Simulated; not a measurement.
# W3AuO: settings compared

Run with:

```bash
dft run input.yaml --threads 1 --pin off --max-ram 2560MiB --backend cpu --events-out ev --progress --plain --runs-dir out
```

Input:

```yaml
crystal:
  lattice:
    - [4.30105255, 0.0, 0.0]
    - [0.0, 4.30105255, 0.0]
    - [0.0, 0.0, 4.30105255]
  atoms:
    - { symbol: W, position: [0.5, 0.5, 0.0] }
    - { symbol: W, position: [0.0, 0.5, 0.5] }
    - { symbol: W, position: [0.5, 0.0, 0.5] }
    - { symbol: Au, position: [0.0, 0.0, 0.0] }
    - { symbol: O, position: [0.5, 0.5, 0.5] }
  symmetry: { tolerance: 0.0003 }
kpoints:
  mp_grid: { grid: [4, 4, 4], shift: [0, 0, 0] }
magnetization:
  spin_polarized: false
scf:
  occupations: { method: gaussian, width: 0.0418 }
hamiltonian:
  pseudopotentials: { kind: paw }
  xc: pbesol
basis:
  ecutwfc: 420
output:
  forces: true
  stress: true
  eigenvalues: true
```

Origin of the cell: a known structure type with other elements, at an estimated volume, so it need not be a known compound.

Output of this run (shortened):

```
Pseudopotentials: kind: paw
Pseudopotential: W, paw, valence charge 14, recommended cutoff 420 eV (normal), W.paw
Pseudopotential: Au, paw, valence charge 19, recommended cutoff 420 eV (normal), Au.paw
Pseudopotential: O, paw, valence charge 6, recommended cutoff 420 eV (normal), O.paw
Functional definition: PBEsol
  exchange = pbesol_x
  correlation = pbesol_c
Crystal: 5 atoms, lattice volume = 79.565 Å³
Basis set: ecut = 420 eV, 1551 PW (Γ), exchange–correlation on 60×60×60 points (8 copies of the dense FFT grid, shifted against one another)
Bands: 41, of which v1, the nominal top of the filled ones, is band 34 counted from 1 (33 counted from 0)
Symmetry: 48 space group operations
Space group: Pm-3m (ITA 221), of the structure as read, at distance tolerance 1.3e-3 Å
k-points: 10 of 64
[… 8 lines left out …]
Initial density: superposition of atomic densities (neutral atoms: chi_scale 0, normalization atom), corrected by the library's trained network
Functional: x = pbesol(κ = 0.804, μ = 0.123457), c = pbesol(β = 0.046)
SCF iter   1: F=—  HF=-44333.607820 eV  Δρ=1.42e-2  dr2=1.58e-1
SCF iter   2: F=—  HF=-44333.579376 eV  Δρ=5.48e-3  dr2=3.00e-2  defer=12
SCF iter   3: F=—  HF=-44333.573349 eV  Δρ=1.32e-3  dr2=2.09e-3  defer=12
SCF iter   4: F=—  HF=-44333.572828 eV  Δρ=2.12e-4  dr2=6.16e-5  defer=12
SCF iter   5: F=—  HF=-44333.572957 eV  Δρ=4.93e-5  dr2=2.69e-6  defer=13
SCF iter   6: F=—  HF=-44333.572957 eV  Δρ=1.25e-5  dr2=1.02e-7  defer=5
SCF iter   7: F=-44333.572957 eV  HF=-44333.572957 eV  Δρ=3.47e-6  dr2=1.11e-8
SCF 1 converged in 7 iterations: F = -44333.572957 eV  dr2 = 1.11e-8
SCF converged after 7 iterations
Free energy (F): -44333.572957 eV
Harris-Foulkes:  -44333.572957 eV  (|F-HF|=8.54e-9)
Internal energy: -44333.568535 eV  (E = F + TS)
E sigma→0 (E₀):  -44333.570746 eV
Entropy (-TS):   -0.004422 eV (-0.884 meV/atom)
Fermi energy:    18.701924 eV
--- Per-component energies (eV) ---
  E_band       = -639.358698
  E_kinetic    = 2112.174673
  E_local      = -4369.758313  (includes V_loc(G=0)·N_el)
  E_nonlocal   = 134.566789
  E_hartree    = 1667.304647
  E_xc         = -1086.260368
  E_vxc        = -1072.698191  (∫ρ·V_xc dr)
  E_paw        = -35024.263316  (= ΣΔE_a)
  E_vpaw       = -778.262504  (= ΣTr[D̂ρ^β])
  E_aug_tail   = 0.003609  (compensation charges beyond the density's cutoff)
  E_ewald      = -7768.346398
  E_core_change = 1.010144  (= ΣΔE_core)
  E_smearing   = -0.004422  (= −TS)
  Σ components = -44333.572957   (vs F -44333.572957, Δ=0.00e0)
--- Forces (eV/Å), atoms counted from 1 ---
  atom   1  W      0.000000    -0.000000     0.000000
  atom   2  W      0.000000     0.000000     0.000000
  atom   3  W     -0.000000    -0.000000     0.000000
  atom   4  Au    -0.000000     0.000000     0.000000
  atom   5  O      0.000000    -0.000000     0.000000
  max |Σ_I F_I| component: 0.0 eV/Å
--- Stress (GPa, compression-positive) ---
      -29.959961       0.000000       0.000000
        0.000000     -29.959961       0.000000
        0.000000      -0.000000     -29.959961
  P = ⅓ Tr σ = -29.9600 GPa (-299.600 kbar)
```

The same input was run again with these changes:

1. `scf.mixing.preconditioner` default → kerker; `hamiltonian.xc` pbesol → revpbe
2. `scf.n_extra_bands` default → 1
3. `scf.eigensolver.kind` default → davidson; `scf.occupations.width` 0.0418 → default; `scf.occupations.method` gaussian → tetrahedron_uncorrected
4. `scf.mixing` default → { algorithm: broyden, beta: 1.0, ndim: 1, preconditioner: none }; `scf.max_iter` default → 100

```tsv
run	end	SCF iterations	P (GPa)	max force component (eV/Å)	moment (μB)	ΔE(σ→0) (meV/atom)
base	converged	7	-29.96	0.000	–	0
1	converged	8	-19.87	0.000	–	–
2	converged	7	-29.96	0.000	–	0.00
3	converged	7	-29.42	0.000	–	36.48
4	converged	41	-29.96	0.000	–	0.00
```

Energies are compared only where functional, datasets, charge and starting cell are the same.

Caveats of the base run: no moments, though an odd count or open d shells may carry them; no spin-orbit coupling, though heavy elements are present; the given cell is far from equilibrium, with atoms too close or a volume far off; the k mesh is coarse if the cell is a metal.


The base run ran for 1.3 s on 1 thread of Intel(R) Xeon(R) 6975P-C (Granite Rapids), on a shared host, peak memory 0.41 GiB, from the program's own first density.
